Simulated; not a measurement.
## From a trial cell to the properties of AcTlS₂ in the NaFeO2-type structure

Level of theory: DFT, PBEsol, scalar-relativistic, no spin polarisation; plane waves to 600 eV with PAW datasets, 6×6×6 k-mesh, Gaussian smearing of 0.05 eV. The datasets are the program's generated set soft_2.

The structure was built from a prototype; whether the compound forms in it isn't claimed.

The first cell:

```xyz
4
Lattice="2.2639 1.3071 8.2187 -2.2639 1.3071 8.2187 0.0000 -2.6141 8.2187" Properties=species:S:1:pos:R:3 pbc="T T T"
Tl    0.0000    0.0000   12.3281
Ac    0.0000    0.0000    0.0000
S     0.0000    0.0000    6.5758
S     0.0000    0.0000   18.0804
```

The first steps of the search for zero pressure:

| run | level | k-mesh | kind | V (Å³/atom) | P (GPa) | gap on the mesh (eV) |
| --- | --- | --- | --- | --- | --- | --- |
| 1 | PBEsol | 6×6×6 | fixed cell | 36.48 | -5.4 | 2.25 |

(1) At which volume does PBEsol reach zero pressure?

Answer:

(1) About 30.1 Å³/atom, about 18 % under the start.

The steps that followed:

| run | level | k-mesh | kind | V (Å³/atom) | P (GPa) | E − E(final) (meV/atom) | gap on the mesh (eV) |
| --- | --- | --- | --- | --- | --- | --- | --- |
| 2 | PBEsol | 6×6×6 | shape and atoms relaxed, volume fixed | 36.48 | -5.0 | – | 2.18 |
| 3 | PBEsol | 6×6×6 | shape and atoms relaxed, volume fixed | 35.27 | -4.5 | – | 2.21 |
| 4 | PBEsol | 6×6×6 | shape and atoms relaxed, volume fixed | 33.51 | -3.5 | – | 2.18 |
| 5 | PBEsol | 6×6×6 | shape and atoms relaxed, volume fixed | 31.83 | -2.1 | – | 2.13 |
| 6 | PBEsol | 6×6×6 | shape and atoms relaxed, volume fixed | 30.24 | -0.3 | – | 2.05 |
| 7 | PBEsol | 6×6×6 | shape and atoms relaxed, volume fixed | 30.24 | -0.3 | 0.3 | 2.05 |
| 8 | PBEsol | 6×6×6 | shape and atoms relaxed, volume fixed | 30.18 | -0.2 | 0.1 | 2.05 |
| 9 | PBEsol | 6×6×6 | shape and atoms relaxed, volume fixed | 30.05 | -0.1 | 0.0 | 2.02 |

Cell and atoms are those of this level's equilibrium.

The final structure (symmetry read at 0.01 Å). Symmetry: R-3m, No. 166, trigonal system. The conventional cell has a = 4.379 Å, b = 4.379 Å, c = 21.715 Å, α = 90.00°, β = 90.00°, γ = 120.00°. Around Tl (site symmetry -3m) lie 6 S at 3.26 Å. Ac (site symmetry -3m) is surrounded by 6 S at 2.97 Å. S (site symmetry 3m) has 3 Ac at 2.97 Å and 3 Tl at 3.26 Å as nearest neighbours. (Neighbours are counted to 15 % beyond the shortest distance.)

At the final geometry the gap, band path included, is 2.02 eV. The equation of state gives B0 = 42 GPa and B0′ = 4.8. Against the elements' standard states, run alike and uncorrected, the formation energy is -1.47 eV/atom. The runs in the table took roughly 8 core-minutes.

**Why it comes out so.**

Within 0.6 eV of the edges the projected states are 65 % S 3p at the top of the valence band and 49 % Ac 6d at the bottom of the conduction band. The conduction edge mixes several shells, so no single label fits the gap.

Shannon's ionic radii give a check on the bond lengths: Tl⁺ with 6 neighbours 1.50 Å + S²⁻ 1.84 Å = 3.34 Å against a computed mean of 3.26 Å; Ac³⁺ with 6 neighbours 1.12 Å + S²⁻ 1.84 Å = 2.96 Å against a computed mean of 2.97 Å. Sums and bonds agree within 3 %, so ion sizes set the bond lengths.

Kohn–Sham gaps of semilocal functionals lie under measured ones, often by a third or more. Spin–orbit coupling, which matters for such heavy elements, is left out.
